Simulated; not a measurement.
BIr:
```xyz
2
Lattice="2.7136 0.0000 0.0000 0.0000 2.7136 0.0000 0.0000 0.0000 2.7136" Properties=species:S:1:pos:R:3 pbc="T T T"
Ir     0.0000     0.0000     0.0000
B      1.3568     1.3568     1.3568
```

Relaxed with PBEsol. Special points in fractions of this cell's reciprocal vectors: Γ (0.000, 0.000, 0.000); X (0.000, 0.500, 0.000); M (0.500, 0.500, 0.000); R (0.500, 0.500, 0.500).

Problem. List the band energies nearest the Fermi level at these points for the unnamed program at the PBEsol with spin–orbit coupling level (PAW).

Solution. In eV from the Fermi level; about four levels below and three above (degenerate sets whole), none deeper than 8.9 eV; points with the same levels are listed once.

```tsv
k	below	above
Γ	-1.74 -1.74 -1.74 -1.74 -0.89 -0.89	0.79 0.79 1.42 1.42 1.42 1.42
X	-4.85 -4.85 -1.11 -1.11	0.88 0.88 6.99 6.99
M	-3.70 -3.70 -3.32 -3.32	0.46 0.46 3.41 3.41
R	-3.26 -3.26	0.60 0.60 0.60 0.60
```

Space group Pm-3m (CsCl type). The cell is a constructed one: a structure type filled with these elements; neither database checked (COD, Materials Project) lists it. Whether it is the stable phase at ambient conditions was not checked. Symmetry was held in the PBEsol relaxation. At this level the phase is dynamically unstable (imaginary phonons). The run is not spin-polarised.

Potentials: the earlier of the program's two PAW sets. The files were generated under PBE; for other functionals the program regenerates the frozen cores, and for LDA and PBEsol the local potential too.
